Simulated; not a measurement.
In DFT-PBE with PAW potentials, TiSi₂ in the orthorhombic phase (Cmcm; Ti on 4c, Si on 4c, Si on 4c) relaxes to a = 3.546 Å, b = 13.567 Å, c = 3.579 Å. Against the elements it lies at -0.56 eV/atom, with no fitted shifts.

Electronic character: metallic (no gap).

The PBE relaxation kept the symmetry of its start. No spin polarisation was allowed. The references are the lowest solids computed at this level, not always the standard phases.

Potentials: the earlier of the program's two PAW sets.
